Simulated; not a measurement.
## Two runs on Si2Mo

The geometry is COD entry 1010282, unchecked; take it as a test cell. It is an old determination, and later ones may differ. The listed cell was then made from it by scaling, straining or moving an atom.

First run: DFT, LDA, PAW with the program's default frozen-core files, scalar-relativistic.

Command: `dft run input.yaml --threads 1 --pin off --max-ram 3072MiB --backend cpu --events-out ev --progress --plain --runs-dir out` The run took about 28 s on 1 thread of a shared machine.

```yaml
crystal:
  lattice:
    - [-1.5838372788, 1.5838372788, 3.8907952652]
    - [1.5838372788, -1.5838372788, 3.8907952652]
    - [1.5838372788, 1.5838372788, -3.8907952652]
  atoms:
    - { symbol: Si, position: [0.333, 0.333, 0.0] }
    - { symbol: Si, position: [0.667, 0.667, 0.0] }
    - { symbol: Mo, position: [0.0, 0.0, 0.0] }
kpoints:
  mp_grid: { grid: [14, 14, 14] }
scf:
  occupations: { method: fermi_dirac, width: 0.05 }
hamiltonian:
  xc: lda
  pseudopotentials: { kind: paw }
output:
  forces: true
  stress: true
  efg: { contact_densities: true }
relax:
  f_tol: 0.005
  max_steps: 80
  cell: {}
```

Result: converged; relaxed volume 13.061 Å³/atom; 31 SCF iterations in all.

The input is then changed:

```diff
@@ -9,7 +9,9 @@
     - { symbol: Mo, position: [0.0, 0.0, 0.0] }
 kpoints:
-  mp_grid: { grid: [14, 14, 14] }
+  mp_grid: { grid: [5, 5, 5] }
 scf:
   occupations: { method: fermi_dirac, width: 0.05 }
+  mixing: { preconditioner: ldos }
+  algorithm: direct_min
 hamiltonian:
   xc: lda
@@ -19,4 +21,8 @@
   stress: true
   efg: { contact_densities: true }
+  write_density: true
+  write_potential: true
+  elf: true
+  volumetric_format: npy
 relax:
   f_tol: 0.005
```

**Question.** What does the second run give?

**Answer.** It converged; energy at zero smearing +3.6 meV/atom from the first run; relaxed volume 13.054 Å³/atom; 27 SCF iterations in all.

The results part of its log:

```
basis re-selected at this cell: Δ(F+E_penalty+E_count) = -3.305e-5 eV, ΔP = +0.001 GPa vs the last step (what re-selecting the basis moved, of the pressure what is left beyond the Pulay correction that the steps carried, after the strain that the cell walked since its last selection, with what the two solves' SCF thresholds leave and, on support functions, any second-order correction that the steps lacked; it is no measure of the basis error at this ecutwfc). This SCF's stress stands 9.47e-3 GPa from its target on what of the cell is left free (relax.cell.stress_tol is 5.00e-2 GPa) and its largest allowed force component is 3.12e-4 eV/Å (relax.f_tol is 5.00e-3 eV/Å): within both
SCF converged after 5 iterations
Stability not checked: this state was not tested for a lower state beside it, because a direct minimisation reached the state, and no test of it is asked (direct_minimisation; see scf.lower_state_search)
Free energy (F): -6061.914878 eV
Harris-Foulkes:  -6061.914878 eV  (|F-HF|=1.82e-12)
Internal energy: -6061.911697 eV  (E = F + TS)
E sigma→0 (E₀):  -6061.913288 eV
Entropy (-TS):   -0.003181 eV (-1.060 meV/atom)
Fermi energy:    16.463921 eV
--- Per-component energies (eV) ---
  E_band       = -40.927912
  E_kinetic    = 534.586744
  E_local      = -1139.656250  (includes V_loc(G=0)·N_el)
  E_nonlocal   = 200.367993
  E_hartree    = 423.976762
  E_xc         = -297.880827
  E_vxc        = -330.614763  (∫ρ·V_xc dr)
  E_paw        = -4061.932137  (= ΣΔE_a)
  E_vpaw       = -153.565146  (= ΣTr[D̂ρ^β])
  E_aug_tail   = 0.000018  (compensation charges beyond the density's cutoff)
  E_ewald      = -1722.015478
  E_core_change = 0.641478  (= ΣΔE_core)
  E_smearing   = -0.003181  (= −TS)
  E_closure    = -0.000000  (closes the sum)
  Σ components = -6061.914878   (vs F -6061.914878, Δ=0.00e0)
--- Forces (eV/Å), atoms counted from 1 ---
  atom   1  Si     0.00000000    -0.00000000    -0.00031158
  atom   2  Si     0.00000000    -0.00000000     0.00031158
  atom   3  Mo     0.00000000     0.00000000     0.00000000
  max |Σ_I F_I| component: 2.78e-17 eV/Å
--- Stress (GPa, compression-positive) ---
        0.005378       0.000000       0.000000
        0.000000       0.005378       0.000000
        0.000000       0.000000       0.009471
  P = ⅓ Tr σ = 0.0067 GPa (0.067 kbar)
--- PAW observables at the nuclei: V_zz in 10²¹ V/m², potentials from the cell's mean, atoms counted from 1 ---
  atom   1  Si V_zz =    -1.152975   η = 0.0000   by run symmetry: allowed
            electrostatic potential = -1369.098398 V   contact ρ = 12691.778488 e/Å³
  atom   2  Si V_zz =    -1.152975   η = 0.0000   by run symmetry: allowed
            electrostatic potential = -1369.098398 V   contact ρ = 12691.778488 e/Å³
  atom   3  Mo V_zz =    -6.743808   η = 0.0000   by run symmetry: allowed
            electrostatic potential = -6358.807981 V   contact ρ = 592706.193763 e/Å³
--- Band table (eV; the first three rows and the last of 18) ---
  k-point 0: bands = ["-44.3078", "-18.5322", "-18.4429", "-18.4429", "2.6473", "9.7024", "12.8178", "13.0307", "13.5620", "13.5620", "16.6294", "19.4108", "19.5211", "19.8459", "19.8459"]
  k-point 1: bands = ["-44.2932", "-18.5374", "-18.5269", "-18.5125", "3.8616", "10.5526", "11.1952", "11.5116", "13.4602", "13.8236", "14.8839", "18.7660", "19.7345", "20.0711", "20.1250"]
  k-point 2: bands = ["-44.2700", "-18.6679", "-18.6609", "-18.4829", "6.4857", "9.6619", "9.9677", "10.9215", "12.9591", "13.4365", "14.6988", "18.6639", "19.0398", "19.6266", "19.7185"]
  k-point 17: bands = ["-44.2999", "-18.5452", "-18.5448", "-18.4348", "5.0041", "6.6639", "11.2800", "13.5830", "14.6738", "14.8465", "15.7949", "16.2445", "17.8888", "20.8307", "21.9172"]
--- Relaxed structure (5 steps of the walk, 5 accepted, 1 SCFs on fresh bases) ---
  F+E_penalty+E_count = -6061.91487825 eV   max|allowed force component| = 3.116e-4 eV/Å   (the final SCF, on the basis selected at the relaxed cell)
  cell:  # Å, volume = 39.1616 Å³
    - [-1.5855065765455092, 1.5855065765455092, 3.894615821194917]
    - [1.5855065765455092, -1.5855065765455092, 3.894615821194917]
    - [1.5855065765455092, 1.5855065765455092, -3.894615821194917]
  atoms:
    - { symbol: Si, position: [0.3348811086944917, 0.3348811086944917, -4.532205767134473e-36] }
    - { symbol: Si, position: [0.6651188913055083, 0.6651188913055083, -5.5204611110867925e-36] }
    - { symbol: Mo, position: [-7.372832679457646e-20, -7.372832679457646e-20, -3.008308049765674e-36] }
```
